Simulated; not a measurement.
BaC₂S₂N₂ in space group C2/c (No. 15; Ba on 4e, C on 8f, S on 8f, N on 8f) at seven volumes, the unnamed program at the PBE level (PAW), shape and atoms relaxed at each. One row is withheld.

```
V (Å³/atom)  P (GPa)
-----------  -------
20.798          1.74
21.483          1.11
22.169          0.52
22.855          0.00
23.540         -0.46
24.226         -0.87
24.911             ?
```

Fit the shown pressures and predict the withheld one.

P = (3/2)B₀(x^(7/2) − x^(5/2))[1 + (3/4)(B′ − 4)(x − 1)] with x = (V₀/V)^(2/3). Least squares on the six rows gives V₀ = 22.861 Å³/atom, B₀ = 16.3 GPa, B′ = 2.69. At V = 24.911, x = 0.9444 and P = -1.24 GPa. The run itself gave -1.20 GPa.

The workflow started from a Materials Project entry (that database holds measured and hypothetical structures alike); the Crystallography Open Database files this formula in space group No. 15, but the cells were not matched. Its standing as an ambient phase is unchecked. Symmetry was held in the PBE relaxation; whether a distortion lowers the energy is not shown. Spin–orbit coupling is left out wherever it is not named.

Potentials: the later of the program's two PAW sets.
